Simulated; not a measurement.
The cell whose phonons are given is a generated cell of Pt: the first start was made by placing the elements on the sites of a structure type, and the end was not matched to a known phase here, so it may be hypothetical. Known forms of Pt include space group No. 225.

Phonons of a relaxed structure of Pt by density-functional perturbation theory (low response-accuracy setting, no LO–TO term) at Γ and zone-boundary points with q components 0 or ½ of the primitive reciprocal vectors. Calculation: r2SCAN (plane waves to 500 eV, PAW, scalar-relativistic). Γ-centred k-mesh 20×20×18, Fermi–Dirac smearing 0.05 eV. The values are rounded to 5 cm⁻¹; in metals and narrow-gap cells they move by 10 % and more with mesh and smearing.

```yaml
crystal:
  lattice:
    - [2.66964, 0.00000, 0.00000]
    - [-1.33482, 2.31197, 0.00000]
    - [0.00000, 0.00000, 2.67000]
  atoms:
    - { symbol: Pt, position: [0.00000, 0.00000, 0.00000] }
```

Space group P6/mmm (No. 191), AFLOW prototype A_hP1_191_a (A_f, as in Sn).

Problem. Is this structure dynamically stable at those wavevectors?

Solution. Weak imaginary modes at A (0, 0, ½) (25i cm⁻¹); so soft a mode may come from the choice of k-mesh and smearing, and no lower structure confirms it here.

Problem. Give the phonon wavenumbers.

Solution. 
```json
[
 {"q": "Γ", "wavenumbers (cm⁻¹; i marks imaginary)": "0 (×3)"},
 {"q": "M (½, 0, 0)", "wavenumbers (cm⁻¹; i marks imaginary)": "60, 115, 200"},
 {"q": "A (0, 0, ½)", "wavenumbers (cm⁻¹; i marks imaginary)": "25i (×2), 175"},
 {"q": "L (½, 0, ½)", "wavenumbers (cm⁻¹; i marks imaginary)": "105, 155, 180"}
]
```

Problem. The atoms are displaced along the most unstable mode at A (0, 0, ½) (one member of a degenerate set) (largest move 0.15 Å) and cell and atoms are relaxed. What results?

Solution. The pattern moves Pt by 1.00 (largest amplitude of each element, relative to the largest of all) and lowers the symmetry to Cmcm (No. 63) in a cell of 2 atoms. On relaxation it returns to the parent structure, P6/mmm (No. 191); volume 0.0 %.

No spin polarisation in the result.
